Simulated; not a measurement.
A relaxed structure of C. Space group P6₃/mmc (No. 194). Computed with r2SCAN (plane waves to 500 eV, PAW, scalar-relativistic).

```cif
data_C2
_chemical_formula_sum 'C2'
_space_group_name_H-M_alt 'P63/mmc'
_space_group_IT_number 194
_space_group_name_Hall '-P 6c 2c'
_cell_length_a 2.49977
_cell_length_b 2.49977
_cell_length_c 2.24879
_cell_angle_alpha 90.000
_cell_angle_beta 90.000
_cell_angle_gamma 120.000
loop_
_atom_site_label
_atom_site_type_symbol
_atom_site_symmetry_multiplicity
_atom_site_Wyckoff_symbol
_atom_site_fract_x
_atom_site_fract_y
_atom_site_fract_z
_atom_site_occupancy
C1 C 2 c 0.33333 0.66667 0.25000 1
```

| Property | Value |
|---|---|
| Volume per atom | 6.08 Å³ |
| Band gap | zero (metallic) |
| Density of states at the Fermi level | about 0.27 states/eV/atom (0.05 eV Fermi–Dirac broadening, 21×21×20 k-mesh) |
| Shortest distances | C–C 1.83 Å |
| k-mesh | 21×21×20 |

No spin polarisation in the result.

The run could not lose the symmetry of its start, so the end can be a saddle point.

All atoms sit on sites fixed by symmetry, so only the cell could relax.

The relaxed structure here is a generated cell of C: the first start was made by placing the elements on the sites of a structure type, and the end was not matched to a known phase here, so it may be hypothetical. A known form of C has the same space group but another cell.
